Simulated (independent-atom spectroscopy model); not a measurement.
Simulated: angle-resolved photoelectron peak ratio of a uniform film on a substrate, with effective attenuation lengths from TPP-2M inelastic mean free paths (nominal band gaps) corrected for elastic scattering by the single-scattering albedo, Dirac-Hartree-Slater cross sections, magic-angle geometry in the dipole approximation. Angles are from the surface normal. Film Nb (8.05 g/cm³) on GaN (6.15 g/cm³), photon energy 9251.7 eV, peaks Nb 2p3/2 (film) and Ga 2s (substrate).

Attenuation lengths: 8.11 nm for the film peak in the film, 9.23 nm for the substrate peak in the film and 9.61 nm in the substrate.

Q: The model is R = R∞·[1 − exp(−d/(L_f cos θ))]/exp(−d/(L_s cos θ)), with L_f and L_s the lengths of the film and substrate peaks in the film, and R∞ = 2.237 the ratio of the two bulk signals. How thick is the film?

```csv
emission angle (°),film/substrate ratio
0,0.271
10,0.276
20,0.289
30,0.315
40,0.359
45,0.391
50,0.433
55,0.489
```

A: d = 0.94 nm. At normal emission 1 − exp(−d/L_f) = 0.109 and exp(−d/L_s) = 0.903, which gives R ≈ 0.271.
